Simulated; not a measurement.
**KCl: Br on the Cl sites**

Level of theory: DFT PBEsol, scalar-relativistic, plane waves, PAW. (420 eV cutoff, 6×6×6 k-mesh, Gaussian smearing of 0.02 eV, no spin polarisation)

Reference structure (relaxed):

```
K Cl
1.0
     0.00000    3.12148   -3.12148
     6.24297    0.00000    0.00000
    -3.12148   -6.24297   -3.12148
K Cl
3 3
Direct
  0.00000 0.00000 0.00000
  0.33333 0.33333 0.66667
  0.66667 0.66667 0.33333
  0.00000 0.50000 0.00000
  0.33333 0.83333 0.66667
  0.66667 0.16667 0.33333
```

Br takes some of the 3 Cl sites (atoms counted from 1 in the order above); cell and atoms are relaxed within the symmetry of each ordered start. The mixing energy is per mixed site over the two end members in this structure and cell, which needn't be the stable phases, so a gain doesn't show that the mixture is stable. These are small ordered cells, not random alloys. Gaps are Kohn–Sham gaps over the whole zone.

**Question.** Give the relaxed cell with Br on sites 4.

**Answer.**
```xyz
6
Lattice="0.0000 3.1724 -3.1724 6.3565 0.0000 0.0000 -3.1782 -6.3482 -3.1758" Properties=species:S:1:pos:R:3 pbc="T T T"
K    -3.1782   -6.3482   -3.1758
K     0.0000   -3.1021   -3.1021
K     3.1782   -0.0737   -3.2461
Br    3.1782    0.0000    0.0000
Cl    3.1782   -3.1883   -3.1883
Cl    0.0000    0.0124   -3.1599
```
Mixing energy 9.0 meV/site, space group Immm (71).

Cost: 4 runs of about 2.8 core-minutes in all, on Arm Neoverse V1 (shared hosts).